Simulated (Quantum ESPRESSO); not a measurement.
LiAlH4, space group I4₁/a (No. 88):

```
AlLiH4
1.0
   -2.28788     2.28788     5.10906
    2.28788    -2.28788     5.10906
    2.28788     2.28788    -5.10906
Li Al H
2 2 8
Direct
  0.25000   0.75000   0.50000
  0.50000   0.50000   0.00000
  0.75000   0.25000   0.50000
  0.00000   0.00000   0.00000
  0.58044   0.50765   0.42003
  0.25765   0.33762   0.42721
  0.08762   0.16041   0.57997
  0.91041   0.83044   0.57279
  0.16956   0.74235   0.07997
  0.49235   0.91238   0.07279
  0.66238   0.08959   0.92003
  0.83959   0.41956   0.92721
```
The cell comes from the Materials Project (a computed structure). It is LiAlH4 in I4₁/a; whether this form has been observed was not checked. Stability against distortions was not tested.

| site | Wyckoff letter | site symmetry |
|---|---|---|
| Li | b | -4 |
| Al | a | -4 |
| H | f | 1 |

Cores are frozen. Against all-electron runs on small test molecules, this scheme's |Vzz| missed by −7 % on Al, −3 to +1 % on H.

Where does symmetry force the field gradient to vanish or to be axial, and what does PBE PAW (JTH datasets; density from pw.x of a modified build of Quantum ESPRESSO, gradients reconstructed from it by a script) give?


| site | by symmetry | Vzz (a.u.) | η_Q |
|---|---|---|---|
| Li | axial, η = 0 (an axis of order 3 or more) | under 0.02 | – |
| Al | axial, η = 0 (an axis of order 3 or more) | 0.148 | 0.00 |
| H | η is free | 0.086 | 0.17 |
